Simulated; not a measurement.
# YMg$_{3}$: distorted cells

Computed with DFT PBEsol, scalar-relativistic, plane waves, PAW.

Cutoff 420 eV; k points 15×15×4 on the computed 4-atom cell (Γ-centred); Gaussian smearing, width 0.10 eV; no spin polarisation.

Reference cell:

```
Y Mg
1.0
     3.30799    0.00000    0.00000
    -1.65399    2.86480    0.00000
     0.00000    0.00000   10.93229
Y Mg
1 3
Direct
  0.66667 0.33333 0.50000
  0.66667 0.33333 0.00000
  0.33333 0.66667 0.24212
  0.33333 0.66667 0.75788
```

Each variant moves atoms of this cell by the vectors given, if any (Å), and then applies a symmetric strain (tensor components, Cartesian axes). The reference cell isn't relaxed at this level. Energies are per atom at zero smearing, counted from the lowest variant. Pressure is positive in compression.

1. strain (xx yy zz yz xz xy, %) -3.01 -3.01 -1.51 0.00 0.00 0.00; moves: Mg3 (0.000, 0.000, -0.141); Mg4 (0.000, 0.000, 0.141)
2. strain (xx yy zz yz xz xy, %) -1.09 -1.09 -7.09 0.00 0.00 0.00; moves: Mg3 (0.000, 0.000, -0.354); Mg4 (0.000, 0.000, 0.354)
3. strain (xx yy zz yz xz xy, %) -4.29 -4.29 -1.29 0.00 0.00 0.00; moves: Mg3 (0.000, 0.000, 0.354); Mg4 (0.000, 0.000, -0.354)
4. strain (xx yy zz yz xz xy, %) -0.10 -0.10 2.90 0.00 0.00 0.00; moves: Y1 (0.000, 0.000, -0.169); Mg2 (0.000, 0.000, 0.071); Mg3 (0.000, 0.000, 0.022); Mg4 (0.000, 0.000, 0.076)
5. strain (xx yy zz yz xz xy, %) -1.71 -1.71 -7.71 0.00 0.00 0.00; moves: Mg3 (0.000, 0.000, -0.354); Mg4 (0.000, 0.000, 0.354)
6. strain (xx yy zz yz xz xy, %) 0.21 0.21 -5.79 0.00 0.00 0.00; moves: Mg3 (0.000, 0.000, -0.042); Mg4 (0.000, 0.000, 0.042)
7. strain (xx yy zz yz xz xy, %) 2.93 2.93 1.43 0.00 0.00 0.00; moves: Y1 (0.000, 0.000, -0.006); Mg2 (0.000, 0.000, 0.045); Mg3 (0.000, 0.000, -0.039); Mg4 (0.000, 0.000, -0.001)
8. strain (xx yy zz yz xz xy, %) 1.63 1.63 0.13 0.00 0.00 0.00; moves: Mg3 (0.000, 0.000, 0.042); Mg4 (0.000, 0.000, -0.042)

Q: Order the variants by energy, lowest first.

A: 6 (0.0 meV/atom), 1 (5.1 meV/atom), 8 (6.3 meV/atom), 4 (22.3 meV/atom), 7 (22.6 meV/atom), 2 (97.5 meV/atom), 5 (108.4 meV/atom), 3 (144.6 meV/atom). Neighbours within 1 meV/atom are level.

Q: Order them by pressure, highest first.

A: 3 (5.36 GPa), 5 (4.30 GPa), 2 (3.36 GPa), 1 (1.29 GPa), 6 (1.06 GPa), 4 (-1.82 GPa), 8 (-1.97 GPa), 7 (-3.12 GPa).

Cost: 8 timed runs behind this (PBEsol single point; inputs of 4 atoms) took 13 to 18 s of wall time each (median 15 s), on one thread (processor not recorded). The program was a development build.
